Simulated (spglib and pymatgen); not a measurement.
Film: BaSi2, P-3m1 (No. 164), a = b = 4.0620 Å, c = 5.4091 Å, α = β = 90.00°, γ = 120.00°.

Substrate: Al2O3, R-3c, hexagonal axes (No. 167), a = b = 4.8050 Å, c = 13.1162 Å, α = β = 90.00°, γ = 120.00°; face (001).

Task: How well do low-index faces of BaSi2 match Al2O3 (001)? Give a small common cell within about 3 % in length and 1 % in angle.

Result: This is not unique; one that fits is lattice matching after Zur and McGill, cells up to 250 Å², about 3 % in length and 1 % in angle, strain as put on the film; geometry alone, chemistry at the interface ignored.

| film face | film meshes | substrate meshes | area (Å²) | side 1 (Å) | side 2 (Å) | angle (°) | strain 1 (%) | strain 2 (%) |
|---|---|---|---|---|---|---|---|---|
| (001) | 4 | 3 | 60.0 | 8.32 | 8.32 | 60.0 | +2.4 | +2.4 |
| (100) | 8 | 9 | 180.0 | 8.32 | 22.02 | 79.1 | +2.4 | +0.0 |
| (110) | 6 | 12 | 239.9 | 14.42 | 16.65 | 90.0 | +2.4 | +2.6 |
| (012) | 6 | 11 | 219.9 | 8.32 | 26.75 | 81.1 | +2.4 | -0.7 |

Al2O3: Structure: Materials Project mp-1143, relaxed with DFT.

The structure is the DFT-relaxed one (GGA, GGA+U or r2SCAN) of Materials Project entry mp-7655. (spglib and pymatgen; tolerance 0.01 Å.)
